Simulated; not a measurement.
HgSe (zinc blende)

```
HgSe
1.0
    0.00000     3.06660     3.06660
    3.06660     0.00000     3.06660
    3.06660     3.06660     0.00000
Se Hg
1 1
Direct
  0.25000   0.25000   0.25000
  0.00000   0.00000   0.00000
```

In each cell atom 2 (Hg, nearest neighbour Se at 2.656 Å; its periodic images, 4.3 Å or more away, move with it) moves by s·(0.577, 0.577, 0.577) (along Cartesian [111]), the rest being held.

The numbers are results of PBEsol (plane waves to 420 eV, PAW, scalar-relativistic), not measurements. k mesh 8×8×8 (Γ-centred), Fermi-Dirac smearing 0.05 eV. E stands for the smeared free energy. Stress and pressure are positive under compression. With partly filled bands, energies and forces of such displacements shift with the k mesh and the smearing. F∥ is the force on the atom along that direction. At this level the bands of HgSe touch or barely overlap. HgSe was relaxed with its symmetry unable to fall. Spin-orbit coupling is left out, though Hg is heavy. The PAW data are the program's earlier set. ΔE is measured from the undisplaced structure.

| s (Å) | F∥ (eV/Å) | ΔE (meV/cell) | P (GPa) |
|---|---|---|---|
| -0.270 | ? | 79 | 0.9 |
| -0.216 | 0.428 | 54 | 0.6 |
| -0.162 | 0.357 | 33 | 0.4 |
| -0.108 | 0.267 | 16 | 0.2 |
| -0.054 | 0.151 | 4 | 0.1 |
| 0.000 | 0.000 | 0 | 0.0 |
| 0.054 | -0.201 | 5 | 0.1 |
| 0.108 | -0.467 | 23 | 0.3 |
| 0.162 | ? | 57 | 0.6 |
| 0.216 | ? | 113 | 1.2 |
| 0.270 | ? | 196 | 2.0 |

**Question.** Fill in the missing entries.

**Answer.** 
- -0.270, F∥ (eV/Å): 0.484
- 0.162, F∥ (eV/Å): -0.816
- 0.216, F∥ (eV/Å): -1.269
- 0.270, F∥ (eV/Å): -1.848

(A displaced cell: forces are minus the slopes of the energy, force constants its curvatures, and phonons follow from these.)
